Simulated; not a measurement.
MgGeN2:
```
CELL_PARAMETERS angstrom
      5.50159     0.00000     0.00000
      0.00000     6.62456     0.00000
      0.00000     0.00000     5.17693
ATOMIC_POSITIONS crystal
  Mg 0.58455 0.87672 0.99981
  Mg 0.41545 0.12328 0.49981
  Mg 0.91545 0.37672 0.49981
  Mg 0.08455 0.62328 0.99981
  Ge 0.07356 0.12587 0.00733
  Ge 0.92644 0.87413 0.50733
  Ge 0.42644 0.62587 0.50733
  Ge 0.57356 0.37413 0.00733
  N  0.60017 0.85627 0.40552
  N  0.39983 0.14373 0.90552
  N  0.89983 0.35627 0.90552
  N  0.10017 0.64373 0.40552
  N  0.55969 0.39317 0.36734
  N  0.44031 0.60683 0.86734
  N  0.94031 0.89317 0.86734
  N  0.05969 0.10683 0.36734
```

Relaxed with PBEsol. Special points in fractions of this cell's reciprocal vectors: Γ (0.000, 0.000, 0.000); X (0.500, 0.000, 0.000); S (0.500, 0.500, 0.000); Y (0.000, 0.500, 0.000); Z (0.000, 0.000, 0.500); U (0.500, 0.000, 0.500); R (0.500, 0.500, 0.500); T (0.000, 0.500, 0.500).

**Question.** List the band energies nearest the valence-band maximum at these points for plane-wave PAW PBEsol.

**Answer.** In eV from the valence-band maximum; about four levels below and three above (degenerate sets whole), none deeper than 8.9 eV; points with the same levels are listed once.

```tsv
k	below	above
Γ	-0.52 -0.24 -0.09 0.00	2.74 5.02 5.15
X	-0.30 -0.30 -0.27 -0.27	4.70 4.70 4.85 4.85
S	-0.50 -0.50 -0.45 -0.45	5.38 5.38 5.64 5.64
Y	-0.60 -0.60 -0.30 -0.30	4.53 4.53 5.25 5.25
Z	-0.39 -0.39 -0.35 -0.35	4.62 4.62 4.83 4.83
U	-0.50 -0.50 -0.50 -0.50	4.63 4.63 4.63 4.63
R	-0.44 -0.44 -0.43 -0.43	5.20 5.20 5.59 5.59
T	-0.66 -0.66 -0.17 -0.17	5.30 5.30 5.60 5.60
```

Space group Pna2_1. The PBEsol relaxation kept the symmetry of its start. Scalar-relativistic: spin–orbit coupling is off unless named, which matters more the heavier the elements.

Potentials: the later of the program's two PAW sets.
